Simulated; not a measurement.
MgCoGe in space group P4/nmm (No. 129; Mg on 2c, Co on 2a, Ge on 2c), DFT-r²SCAN with PAW potentials, all energies at zero smearing, with the estimated change up to a 700 eV cutoff added, with one set of potentials and settings (totals compare only within such a set). Cell of 6 atoms (2 Mg, 2 Co, 2 Ge): -22723.011 eV.

```csv
element,reference phase,E (eV/atom)
Mg,"P6_3/mmc, 2 atoms in the cell",-1926.4086
Co,"Fm-3m, 1 atoms in the cell, spin-polarised",-5131.5584
Ge,"Fd-3m, 2 atoms in the cell",-4302.9041
```

Formation energy per atom, worked out: (-22723.011 − 2×(-1926.4086) − 2×(-5131.5584) − 2×(-4302.9041))/6 = -0.211 eV/atom (-20 kJ per mol of atoms), at 0 K, without zero-point energy or fitted corrections.

The workflow started from a Materials Project entry (that database holds measured and hypothetical structures alike); the Crystallography Open Database copy checked does not list it. Its standing as an ambient phase is unchecked. The cell was relaxed with r²SCAN under the symmetry of its start; its stability against distortions is not shown here. No spin polarisation was allowed. The references are the lowest solids computed at this level, not always the standard phases.

Potentials: the later of the program's two PAW sets.
